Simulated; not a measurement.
A starting guess for Bi:

```yaml
crystal:
  lattice:
    - [2.27160, 1.31151, 3.96008]
    - [-2.27160, 1.31151, 3.96008]
    - [0.00000, -2.62302, 3.96008]
  atoms:
    - { symbol: Bi, position: [0.23700, 0.23700, 0.23700] }
    - { symbol: Bi, position: [0.76300, 0.76300, 0.76300] }
```

Question: What pressure and largest force component does plane-wave PAW r²SCAN+D4 find here?

Answer: -0.5 GPa and 0.32 eV/Å.

Question: Cell and atoms are relaxed under the start's symmetry. What changes?

Answer: The volume grows by 1.2 % and the energy changes by -7 meV/atom; space group R-3m. Structure at the end of this first relaxation, on a coarse k-mesh:
```yaml
crystal:
  lattice:
    - [2.26291, 1.30649, 4.03829]
    - [-2.26291, 1.30649, 4.03829]
    - [0.00000, -2.61299, 4.03829]
  atoms:
    - { symbol: Bi, position: [0.23294, 0.23294, 0.23294] }
    - { symbol: Bi, position: [0.76706, 0.76706, 0.76706] }
```

The r²SCAN+D4 relaxation kept the symmetry of its start. The pairwise dispersion correction was not fitted to metals. Scalar-relativistic: spin–orbit coupling is off unless named, which matters more the heavier the elements.

Potentials: the later of the program's two PAW sets.
